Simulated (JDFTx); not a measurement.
An input for a modified build of JDFTx (HfSi(010), linear PCM (GLSSA13), water, 0.5 M KCl; bohr, hartree) and the course of its log:

```
lattice \
  7.1209226746 0.0000000000 0.0000000000 \
  0.0000000000 12.9680565576 0.0000000000 \
  0.0000000000 0.0000000000 47.4321257281
coords-type Lattice
ion Hf 0.7500000000 0.3163436990 -0.1754676875 0
ion Hf 0.2500000000 0.6751400000 -0.1299390420 0
ion Hf 0.2500000000 0.1751400000 -0.0781665360 0
ion Hf 0.7500000000 0.8248600000 -0.0258862530 0
ion Hf 0.7500000000 0.3248600000 0.0258862530 0
ion Hf 0.2500000000 0.6751400000 0.0781665360 0
ion Hf 0.2500000000 0.1751400000 0.1299390420 0
ion Hf 0.7500000000 0.8163436990 0.1754676875 0
ion Si 0.7500000000 0.9568800000 -0.1271254540 0
ion Si 0.7500000000 0.4568800000 -0.0809801230 0
ion Si 0.2500000000 0.5431200000 -0.0230726650 0
ion Si 0.2500000000 0.0431200000 0.0230726650 0
ion Si 0.7500000000 0.9568800000 0.0809801230 0
ion Si 0.7500000000 0.4568800000 0.1271254540 0
ion-species pseudo/hf_pbe_v1.upf
ion-species pseudo/si_pbe_v1.upf
elec-cutoff 20 100
elec-ex-corr gga-PBE
coulomb-interaction Slab 001
coulomb-truncation-embed 0 0 0
kpoint-folding 6 4 1
elec-smearing Fermi 0.01
elec-n-bands 80
electronic-scf nIterations 100 energyDiffThreshold 1e-08
fluid LinearPCM
pcm-variant GLSSA13
fluid-solvent H2O
fluid-cation K+ 0.5
fluid-anion Cl- 0.5
fluid-minimize nIterations 400 knormThreshold 1e-12
wavefunction read vac.wfns
elec-initial-eigenvals vac.eigenvals
dump-name f0.$VAR
dump End State Ecomponents EigStats BandEigs Forces ElecDensity IonicPositions Fillings Kpoints Dtot FluidDebug BoundCharge FluidDensity
```

```
[one cycle in 5 is shown, and the last three; fluid-solver lines are left out]
	FillingsUpdate:  mu: -0.118090302  nElectrons: 120.000000
SCF: Cycle:  0   F: -422.281654781518171   dF: +9.263e-03   |Residual|: 3.213e-02   |deigs|: 3.180e-04
	FillingsUpdate:  mu: -0.084640878  nElectrons: 120.000000
SCF: Cycle:  5   F: -422.315627066224692   dF: -2.543e-03   |Residual|: 1.585e-02   |deigs|: 8.874e-04
	FillingsUpdate:  mu: -0.038383595  nElectrons: 120.000000
SCF: Cycle: 10   F: -422.285423440736849   dF: -8.774e-03   |Residual|: 2.946e-02   |deigs|: 1.918e-03
	FillingsUpdate:  mu: -0.050234814  nElectrons: 120.000000
SCF: Cycle: 15   F: -422.325573299330358   dF: +8.126e-04   |Residual|: 1.409e-02   |deigs|: 1.763e-03
	FillingsUpdate:  mu: -0.063019389  nElectrons: 120.000000
SCF: Cycle: 20   F: -422.326659520983981   dF: +7.205e-04   |Residual|: 6.670e-03   |deigs|: 4.786e-03
	FillingsUpdate:  mu: -0.057866496  nElectrons: 120.000000
SCF: Cycle: 25   F: -422.327336521466179   dF: -1.848e-04   |Residual|: 5.878e-03   |deigs|: 2.358e-03
	FillingsUpdate:  mu: -0.050000773  nElectrons: 120.000000
SCF: Cycle: 30   F: -422.326541796456127   dF: +1.534e-04   |Residual|: 4.123e-03   |deigs|: 2.560e-03
	FillingsUpdate:  mu: -0.049823445  nElectrons: 120.000000
SCF: Cycle: 35   F: -422.327397727786661   dF: +7.935e-04   |Residual|: 3.329e-03   |deigs|: 1.924e-03
	FillingsUpdate:  mu: -0.045028734  nElectrons: 120.000000
SCF: Cycle: 40   F: -422.328093346297237   dF: +5.929e-05   |Residual|: 4.595e-03   |deigs|: 1.086e-03
	FillingsUpdate:  mu: -0.045858410  nElectrons: 120.000000
SCF: Cycle: 45   F: -422.327862945399488   dF: +1.555e-05   |Residual|: 3.329e-03   |deigs|: 8.872e-04
	FillingsUpdate:  mu: -0.046114562  nElectrons: 120.000000
SCF: Cycle: 50   F: -422.328216310341418   dF: +2.067e-04   |Residual|: 3.296e-03   |deigs|: 5.813e-04
	FillingsUpdate:  mu: -0.044211675  nElectrons: 120.000000
SCF: Cycle: 55   F: -422.328059409625553   dF: +4.607e-04   |Residual|: 3.349e-03   |deigs|: 2.827e-03
	FillingsUpdate:  mu: -0.042677580  nElectrons: 120.000000
SCF: Cycle: 60   F: -422.328292590568310   dF: -3.724e-05   |Residual|: 3.787e-03   |deigs|: 8.140e-05
	FillingsUpdate:  mu: -0.046516907  nElectrons: 120.000000
SCF: Cycle: 65   F: -422.329049448292892   dF: +2.155e-04   |Residual|: 4.079e-03   |deigs|: 3.924e-04
	FillingsUpdate:  mu: -0.049486891  nElectrons: 120.000000
SCF: Cycle: 70   F: -422.329472824723325   dF: +8.328e-05   |Residual|: 4.476e-03   |deigs|: 1.066e-03
	FillingsUpdate:  mu: -0.051849195  nElectrons: 120.000000
SCF: Cycle: 75   F: -422.329663669329364   dF: -2.959e-04   |Residual|: 6.858e-03   |deigs|: 1.826e-03
	FillingsUpdate:  mu: -0.055536431  nElectrons: 120.000000
SCF: Cycle: 80   F: -422.329956394054591   dF: -8.968e-05   |Residual|: 5.223e-03   |deigs|: 4.565e-03
	FillingsUpdate:  mu: -0.050881521  nElectrons: 120.000000
SCF: Cycle: 85   F: -422.328991429655218   dF: +2.097e-04   |Residual|: 5.072e-03   |deigs|: 7.783e-04
	FillingsUpdate:  mu: -0.044213599  nElectrons: 120.000000
SCF: Cycle: 90   F: -422.327591400213464   dF: +8.829e-04   |Residual|: 1.034e-02   |deigs|: 2.704e-03
	FillingsUpdate:  mu: -0.052553622  nElectrons: 120.000000
SCF: Cycle: 95   F: -422.330463414820713   dF: +5.320e-05   |Residual|: 4.795e-03   |deigs|: 9.334e-04
	FillingsUpdate:  mu: -0.052502681  nElectrons: 120.000000
SCF: Cycle: 97   F: -422.330349127350814   dF: +1.343e-04   |Residual|: 4.631e-03   |deigs|: 2.265e-04
	FillingsUpdate:  mu: -0.052401198  nElectrons: 120.000000
SCF: Cycle: 98   F: -422.330282350150924   dF: +6.678e-05   |Residual|: 4.958e-03   |deigs|: 1.882e-04
	FillingsUpdate:  mu: -0.050394346  nElectrons: 120.000000
SCF: Cycle: 99   F: -422.329658759101449   dF: +6.236e-04   |Residual|: 5.969e-03   |deigs|: 2.195e-03
SCF: None of the convergence criteria satisfied after 100 iterations.
IonicMinimize: Iter:   0  F: -422.329658759101449  |grad|_K:  0.000e+00
IonicMinimize: Converged (|grad|_K<1.000000e-04).
```

This run gave no converged result. The electronic loop ended without meeting its threshold, so the last energy, levels and forces aren't results.
